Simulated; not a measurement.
**Several inputs for MoS2 with Mn replacing Mo**

Cell: a supercell of MoS2 (space group P6_3/mmc) built from an entry of the Crystallography Open Database (COD), with all atoms left at the host's positions.

Space group P-6m2 (No. 187); a = 6.3380, c = 12.3240 Å, γ = 120.00°.

| site | Wyckoff | site symmetry | x | y | z |
| --- | --- | --- | --- | --- | --- |
| Mn | 1a | -6m2 | 0.0000 | 0.0000 | 0.0000 |
| Mo2 | 3j | mm2 | 0.0000 | 0.5000 | 0.0000 |
| Mo5 | 3k | mm2 | 0.1667 | 0.8333 | 0.5000 |
| Mo8 | 1f | -6m2 | 0.6667 | 0.3333 | 0.5000 |
| S9 | 2g | 3m. | 0.0000 | 0.0000 | 0.3730 |
| S10 | 6n | .m. | 0.0000 | 0.5000 | 0.3730 |
| S13 | 6n | .m. | 0.1667 | 0.8333 | 0.8730 |
| S16 | 2i | 3m. | 0.6667 | 0.3333 | 0.8730 |

One atom of each set is listed.

Reference run. The numbers come from a DFT calculation (PBE, plane waves and PAW, scalar-relativistic, collinear spin, 420 eV cutoff, Γ-centred 4×4×2 k-points, Fermi–Dirac smearing 0.01 eV, cell charge -1). Start moments as typed (μB): 4 on each Mn, none on the rest.

It gives V_zz (10²¹ V/m²) Mn -0.41 (η 0.00), Mo5 -7.54 (η 0.01), S9 -5.28 (η 0.00), among others. Each of these runs changes the input as listed (caps on SCF iterations aside):

A. scf.initial_density.chi_scale: not typed → 0.0; scf.convergence.dr2_threshold: not typed → 0.0001
B. kpoints.mp_grid.grid: [4, 4, 2] → [5, 5, 2]

Q: How does each run end, and how far do the gradients move?

A: 

```
run   Mn V_zz (η)  Mo5 V_zz (η)   S9 V_zz (η)  largest change of a gradient tensor, all atoms       note
  A  -0.41 (0.00)  -7.54 (0.01)  -5.28 (0.00)                                            0.00  converged
  B  -0.65 (0.00)  -7.55 (0.02)  -5.28 (0.00)                                            0.25  converged
```

Run B moves them most, on Mn (V_zz from -0.41 to -0.65).

On the reference run: The defect repeats with the cell of 24 atoms, so it feels its images: sites between two images don't show the values beside a lone defect, and zeros or small values of η there can come from the images' arrangement. Mo and S carry a gradient in the pure host already, so the values there aren't the defect's effect alone. A uniform background compensates the cell's charge. The defect cell has no gap above 0.1 eV on its mesh, so the values can hang on the smearing and the k-mesh. Without spin–orbit coupling (the program notes it for Mo) the gradients can shift by some per cent, and by up to a factor of two, as the program warns. The neighbours have not yet relaxed around the defect (largest force 0.67 eV/Å), so a real crystal will differ.

Cost: 3 timed runs behind this (inputs of 24 atoms) needed 58 s to 1.7 min of wall time each, on 4 threads of Arm Neoverse V1. Launch command: `dft run input.yaml --threads 4 --pin off --max-ram 8192MiB --backend cpu --events-out ev --progress --plain --runs-dir out`. The machines were shared, and the program was a development build.
